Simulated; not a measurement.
Ca (fcc (Cu type)), relaxed with r²SCAN (plane waves, PAW): a = b = c = 5.567 Å, α = β = γ = 90.00°.

| Property | Value |
|---|---|
| B₀ by P(V) fit (GPa) | 17.9 |
| K_Hill (GPa) | 17.9 |
| G_Hill (GPa) | 9.3 |
| Θ_D (K) | 232 |

Task: The same phase is relaxed and computed with PBEsol in the same code. What are the cell and these values now?

Result: a = 5.455 Å, b = 5.455 Å, c = 5.455 Å, α = 90.00°, β = 90.00°, γ = 90.00°.

B₀ by P(V) fit (GPa): 17.9
K_Hill (GPa): 18.1
G_Hill (GPa): 9.0
Θ_D (K): 227

All cells were relaxed under the symmetry of their starts (and spin orders); stability against distortions was not tested throughout.

Potentials: the earlier of the program's two PAW sets. The files were generated under PBE; for other functionals the program regenerates the frozen cores, and for LDA and PBEsol the local potential too.

The program is a plane-wave DFT code.
